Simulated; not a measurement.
Two inputs for PbSe with Ba replacing Pb

This input was run with an electronic-structure code:

```yaml
crystal:
  lattice:
    - [0.0, 9.18195, 9.18195]
    - [9.18195, 0.0, 9.18195]
    - [9.18195, 9.18195, 0.0]
  atoms:
    - { symbol: Ba, position: [0.0, 0.0, 0.0] }
    - { symbol: Pb, position: [0.0, 0.0, 0.3333333333] }
    - { symbol: Pb, position: [0.0, 0.0, 0.6666666667] }
    - { symbol: Pb, position: [0.0, 0.3333333333, 0.0] }
    - { symbol: Pb, position: [0.0, 0.3333333333, 0.3333333333] }
    - { symbol: Pb, position: [0.0, 0.3333333333, 0.6666666667] }
    - { symbol: Pb, position: [0.0, 0.6666666667, 0.0] }
    - { symbol: Pb, position: [0.0, 0.6666666667, 0.3333333333] }
    - { symbol: Pb, position: [0.0, 0.6666666667, 0.6666666667] }
    - { symbol: Pb, position: [0.3333333333, 0.0, 0.0] }
    - { symbol: Pb, position: [0.3333333333, 0.0, 0.3333333333] }
    - { symbol: Pb, position: [0.3333333333, 0.0, 0.6666666667] }
    - { symbol: Pb, position: [0.3333333333, 0.3333333333, 0.0] }
    - { symbol: Pb, position: [0.3333333333, 0.3333333333, 0.3333333333] }
    - { symbol: Pb, position: [0.3333333333, 0.3333333333, 0.6666666667] }
    - { symbol: Pb, position: [0.3333333333, 0.6666666667, 0.0] }
    - { symbol: Pb, position: [0.3333333333, 0.6666666667, 0.3333333333] }
    - { symbol: Pb, position: [0.3333333333, 0.6666666667, 0.6666666667] }
    - { symbol: Pb, position: [0.6666666667, 0.0, 0.0] }
    - { symbol: Pb, position: [0.6666666667, 0.0, 0.3333333333] }
    - { symbol: Pb, position: [0.6666666667, 0.0, 0.6666666667] }
    - { symbol: Pb, position: [0.6666666667, 0.3333333333, 0.0] }
    - { symbol: Pb, position: [0.6666666667, 0.3333333333, 0.3333333333] }
    - { symbol: Pb, position: [0.6666666667, 0.3333333333, 0.6666666667] }
    - { symbol: Pb, position: [0.6666666667, 0.6666666667, 0.0] }
    - { symbol: Pb, position: [0.6666666667, 0.6666666667, 0.3333333333] }
    - { symbol: Pb, position: [0.6666666667, 0.6666666667, 0.6666666667] }
    - { symbol: Se, position: [0.1666666667, 0.1666666667, 0.1666666667] }
    - { symbol: Se, position: [0.1666666667, 0.1666666667, 0.5] }
    - { symbol: Se, position: [0.1666666667, 0.1666666667, 0.8333333333] }
    - { symbol: Se, position: [0.1666666667, 0.5, 0.1666666667] }
    - { symbol: Se, position: [0.1666666667, 0.5, 0.5] }
    - { symbol: Se, position: [0.1666666667, 0.5, 0.8333333333] }
    - { symbol: Se, position: [0.1666666667, 0.8333333333, 0.1666666667] }
    - { symbol: Se, position: [0.1666666667, 0.8333333333, 0.5] }
    - { symbol: Se, position: [0.1666666667, 0.8333333333, 0.8333333333] }
    - { symbol: Se, position: [0.5, 0.1666666667, 0.1666666667] }
    - { symbol: Se, position: [0.5, 0.1666666667, 0.5] }
    - { symbol: Se, position: [0.5, 0.1666666667, 0.8333333333] }
    - { symbol: Se, position: [0.5, 0.5, 0.1666666667] }
    - { symbol: Se, position: [0.5, 0.5, 0.5] }
    - { symbol: Se, position: [0.5, 0.5, 0.8333333333] }
    - { symbol: Se, position: [0.5, 0.8333333333, 0.1666666667] }
    - { symbol: Se, position: [0.5, 0.8333333333, 0.5] }
    - { symbol: Se, position: [0.5, 0.8333333333, 0.8333333333] }
    - { symbol: Se, position: [0.8333333333, 0.1666666667, 0.1666666667] }
    - { symbol: Se, position: [0.8333333333, 0.1666666667, 0.5] }
    - { symbol: Se, position: [0.8333333333, 0.1666666667, 0.8333333333] }
    - { symbol: Se, position: [0.8333333333, 0.5, 0.1666666667] }
    - { symbol: Se, position: [0.8333333333, 0.5, 0.5] }
    - { symbol: Se, position: [0.8333333333, 0.5, 0.8333333333] }
    - { symbol: Se, position: [0.8333333333, 0.8333333333, 0.1666666667] }
    - { symbol: Se, position: [0.8333333333, 0.8333333333, 0.5] }
    - { symbol: Se, position: [0.8333333333, 0.8333333333, 0.8333333333] }
kpoints:
  mp_grid: { grid: [1, 1, 1] }
scf:
  occupations: { method: fermi_dirac, width: 0.01 }
hamiltonian:
  xc: pbe
  pseudopotentials: { kind: paw }
output:
  forces: true
  stress: true
  populations: true
  efg: { quadrupole_moments_barn: { Ba: 0.236 }, contact_densities: true }
```

```sh
dft run input.yaml --threads 4 --pin off --max-ram 10240MiB --backend cpu --events-out ev --progress --plain --runs-dir out
```

It converged. Of its output the block on the nuclei alone is shown, without the SCF iterations, energies, forces and stress (one atom of each set):

```
--- PAW observables at the nuclei: V_zz in 10²¹ V/m², potentials from the cell's mean, atoms counted from 1 ---
  atom   1  Ba V_zz =    -0.000000   η = 0.0000   by run symmetry: forbidden   C_q = -0.0000 MHz
            electrostatic potential = -9625.131965 V   contact ρ = 2065466.977400 e/Å³
  atom   2  Pb V_zz =    -1.119874   η = 0.5549   by run symmetry: allowed
            electrostatic potential = -17478.363992 V   contact ρ = 16532622.561935 e/Å³
  atom   5  Pb V_zz =    +0.008611   η = 0.0000   by run symmetry: allowed
            electrostatic potential = -17478.355176 V   contact ρ = 16532621.758038 e/Å³
  atom  15  Pb V_zz =    +8.777717   η = 0.0000   by run symmetry: allowed
            electrostatic potential = -17478.410816 V   contact ρ = 16532671.896633 e/Å³
  atom  28  Se V_zz =    -0.009737   η = 0.0000   by run symmetry: allowed
            electrostatic potential = -4712.869555 V   contact ρ = 262891.116825 e/Å³
  atom  30  Se V_zz =   -15.556391   η = 0.0000   by run symmetry: allowed
            electrostatic potential = -4713.045626 V   contact ρ = 262885.686761 e/Å³
  atom  32  Se V_zz =    -0.311035   η = 0.0511   by run symmetry: allowed
            electrostatic potential = -4712.869493 V   contact ρ = 262890.813691 e/Å³
  atom  41  Se V_zz =    +0.000000   η = 0.0000   by run symmetry: forbidden
            electrostatic potential = -4713.176648 V   contact ρ = 262881.613919 e/Å³
```

Q: Can these gradients be trusted, and how do they compare with a run on standard settings?

A: Not as converged values. Against the standard input the change is `kpoints.mp_grid.grid`: [2, 2, 2] → [1, 1, 1]. A site carries the number of its first atom; V_zz in 10²¹ V/m².

| site | V_zz standard | η standard | V_zz here | η here |
| --- | --- | --- | --- | --- |
| Ba | 0.00 | – | 0.00 | – |
| Pb2 | -0.30 | 0.67 | -1.12 | 0.55 |
| Pb5 | -0.068 | 0.00 | 0.009 | 0.00 |
| Pb15 | 0.54 | 0.00 | 8.78 | 0.00 |
| Se28 | 0.12 | 0.00 | -0.010 | 0.00 |
| Se30 | -10.47 | 0.00 | -15.56 | 0.00 |
| Se32 | 0.22 | 0.16 | -0.31 | 0.05 |

The largest change of V_zz along a kept axis is on Pb15, from 0.54 to 8.78. Small gradients that grow severalfold: Pb2 (-0.30 to -1.12). On Pb2, Se32 the largest principal value lies along another axis in the second run, so the two V_zz can't be compared directly. Other sites without a gradient aren't listed. SCF iterations: 8 and 8. In the changed run the k-mesh is coarser than the standard one, so its values aren't converged ones.

On the reference run: The defect repeats with the cell of 54 atoms, so it feels its images: sites between two images don't show the values beside a lone defect, and zeros or small values of η there can come from the images' arrangement. Spin–orbit coupling is left out, which by the program's warning shifts gradients at and beside heavy atoms such as Pb by some per cent, and by up to a factor of two. With a gap of 0.4 eV on this mesh, small gradients can still move by 0.1 × 10²¹ V/m² or more as the k-mesh gets denser. The neighbours have not yet relaxed around the defect (largest force 0.53 eV/Å), so a real crystal will differ.

Cost: of two timed runs behind this (inputs of 54 atoms), the shorter took 25 s of wall time and the longer 61 s, on 4 threads of Intel Xeon Platinum 8375C (Ice Lake). The hosts were shared, so the times are rough. The program was a development build.
